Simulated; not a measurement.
A: Ba (bcc, W type), a = b = c = 4.8805 Å, α = β = γ = 90.00°
B: CsI (CsCl type), a = 4.508 Å, b = 4.508 Å, c = 4.508 Å, α = 90.00°, β = 90.00°, γ = 90.00°
C: AgBr (rock salt), a = b = c = 5.674 Å, α = β = γ = 90.00°
D: Rb2S (anti-fluorite), a = 7.6737 Å, b = 7.6737 Å, c = 7.6737 Å, α = 90.00°, β = 90.00°, γ = 90.00°

Scan: energy against volume (even scaling of the relaxed cell, symmetry kept). One method and one kind of scan serve all of them; meshes and ranges differ. All were relaxed with their symmetry unable to fall. Spin-orbit coupling is left out. The relaxation of Ba began in Cmcm and ended in this group.

Task: Order them by bulk modulus (fitted) (highest first) at the level PBEsol (plane waves to 420 eV, PAW, scalar-relativistic).

Result: C (52.3 GPa), D (17.6 GPa), B (12.8 GPa), A (9.2 GPa)

(Under strain, the slope of the energy per volume gives the stress and its curvature an elastic modulus.)
